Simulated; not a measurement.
Piezoelectric films for micro-actuators and harvesters

A film clamped on a beam works by its effective transverse coefficient e₃₁,f, which adds the part that comes from the free strain along the normal.

The reference row is GaN. c-oriented films; the sign of axis 3 is chosen so that e₃₃ is positive. Field 50 V/μm.

**Data**

Methods, by column: e₃₁, e₃₃, C₁₃, C₃₃: r²SCAN, relaxed-ion tensors by finite strain, axis 3 along c; ε₃₃: r²SCAN, linear response at fixed cell.

Working rules: e₃₁,f = e₃₁ − e₃₃ C₁₃/C₃₃; d₃₃,f = e₃₃/C₃₃; stress = |e₃₁,f| × field; figure = e₃₁,f²/(ε₀ε₃₃) = e₃₁,f²/(0.008854 ε₃₃) in GPa.

```tsv
crystal	e₃₁ (C/m²)	e₃₃ (C/m²)	C₁₃ (GPa)	C₃₃ (GPa)	ε₃₃ (static)	e₃₁,f (C/m²)	d₃₃,f (pm/V)	film stress (MPa)	harvesting figure (GPa)
ZnS (wurtzite)	−0.15	0.16	45	152	8.77	−0.197	1.1	9.9	0.50
GaN (wurtzite), reference	−0.41	0.74	95	401	10.6	−0.585	1.8	29	3.6
CdSe (wurtzite)	−0.15	0.26	37	82	10.3	−0.267	3.2	13	0.78
AgI (wurtzite)	−0.13	0.23	24	40	6.60	−0.268	5.8	13	1.2
```

Runs started from generated or typed cells of the structure named: ZnS; GaN; CdSe. Spin–orbit coupling is left out unless named.

**Worked example**

The steps for ZnS:

1. e₃₁,f = −0.15 − 0.16 × 45/152 = −0.197 C/m²
2. d₃₃,f = 1000 × 0.16/152 = 1.1 pm/V
3. film stress: |−0.197| × 50 = 9.9 MPa
4. harvesting figure: (−0.197)²/(0.008854 × 8.77) = 0.50 GPa

**Result**

Ranking by harvesting figure, highest first: GaN (3.6 ± 0.86), AgI (1.2 ± 0.29), CdSe (0.78 ± 0.18), ZnS (0.50 ± 0.12). The ± follows from allowances picked for this note (e₃₁ 12 %, e₃₃ 12 %, C₁₃ 5 %, C₃₃ 5 %, ε₃₃ 8 %, 12 % for the model), carried to first order and added in quadrature; ≈ joins neighbours closer than their two ± added in quadrature. On this figure 0 of 3 candidates do clearly better than the reference.

Pareto front for high harvesting figure and high film stress: GaN (3.6, 29). The reference is on the front.

**Caveats**

Single-domain 0 K values; domain walls add much in ferroelectric films. Where several phases of a formula are at hand, those over 0.1 eV/atom above the lowest were not drawn (by r²SCAN where it compared them, else by the largest value; a layered or molecular lowest phase counts only with a dispersion term); other phases could lie lower still. The rows are a sample and no shortlist: familiar crystals first, some related and some not, whatever their agreement with measurement; tables with many equal figures were not kept. Limits of the draw: polar uniaxial crystals, |e₃₃| over 0.1 C/m², ε₃₃ under 300; no unfamiliar magnets, and cubic perovskites only if shown or known to be stable. As a rule kept out of such tables: 4f compounds, open-shell compounds run without a Hubbard term, cells found unstable in the tests at hand, cells close to a higher symmetry, and runs set to a pressure or over 12 % in volume from the crystal's fullest run.
